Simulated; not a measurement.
K2S:
```
K2S
1.0
    5.21692     0.00000     0.00000
   -2.60846     4.51798     0.00000
    0.00000     0.00000     7.06097
S K
2 4
Direct
  0.33333   0.66667   0.25000
  0.66667   0.33333   0.75000
  0.00000   0.00000   0.00000
  0.00000   0.00000   0.50000
  0.66667   0.33333   0.25000
  0.33333   0.66667   0.75000
```

Relaxed with PBEsol.

### Question
Give charges and volumes of the independent atoms from Bader basins, plane-wave PAW PBEsol.

### Answer


```json
[
 {"atom": "S1", "Bader charge (e)": "-1.48", "Bader volume (Å³)": "40.8"},
 {"atom": "K3", "Bader charge (e)": "+0.76", "Bader volume (Å³)": "22.0"},
 {"atom": "K5", "Bader charge (e)": "+0.73", "Bader volume (Å³)": "20.4"}
]
```

Space group P6_3/mmc. The workflow started from an entry of the Crystallography Open Database (COD), which files this formula under 2 space groups. Its standing as an ambient phase is unchecked. Symmetry was held in the PBEsol relaxation; whether a distortion lowers the energy is not shown. The volume moved by -30 % from the start of the relaxation. The volume fell by over 15 % from the filed cell, which may lack light atoms or belong to other conditions.

Potentials: the later of the program's two PAW sets.
